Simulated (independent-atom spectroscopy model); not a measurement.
X-ray reflectivity of VO₂ / Si₃N₄ / InP

Simulated: specular X-ray reflectivity by Parratt recursion with Névot-Croce roughness and Henke factors; no beam divergence or background; θ is the grazing angle of incidence, not 2θ. Photon energy 8047.8 eV; layers from the top.

```
layer  density (g/cm³)  thickness (nm)  roughness of its top (nm)
  VO₂                4            1.67                       0.56
Si₃N₄              2.7            40.1                       0.56
  InP             4.81       substrate                        0.7
```

(θ (°), log₁₀ R): (0.070, -0.01), (0.090, -0.01), (0.110, -0.02), (0.130, -0.02), (0.150, -0.02), (0.170, -0.03), (0.190, -0.03), (0.210, -0.04), (0.230, -0.06), (0.250, -0.39), (0.270, -0.20), (0.290, -0.83), (0.310, -0.68), (0.330, -0.89), (0.350, -2.02), (0.370, -1.77), (0.390, -1.36), (0.410, -1.55), (0.430, -2.32), (0.450, -2.41), (0.470, -1.87), (0.490, -1.86), (0.510, -2.24), (0.530, -2.96), (0.550, -2.45), (0.570, -2.18), (0.590, -2.27), (0.610, -2.70), (0.630, -3.13), (0.650, -2.66), (0.670, -2.47), (0.690, -2.59), (0.710, -3.00), (0.730, -3.30), (0.750, -2.91), (0.770, -2.74), (0.790, -2.84), (0.810, -3.21), (0.830, -3.48), (0.850, -3.16), (0.870, -2.98), (0.890, -3.06), (0.910, -3.37), (0.930, -3.67), (0.950, -3.41), (0.970, -3.22), (0.990, -3.26), (1.010, -3.53), (1.030, -3.84), (1.050, -3.66), (1.070, -3.46), (1.090, -3.46), (1.110, -3.67), (1.130, -3.99), (1.150, -3.92), (1.170, -3.70), (1.190, -3.66), (1.210, -3.82), (1.230, -4.13), (1.250, -4.16)

The reflectivity stays below one half from 0.29° on. Away from its ends the grid shows 11 minima deeper than 0.02 in log₁₀ R, and log₁₀ R is -4.2 at 1.25°.
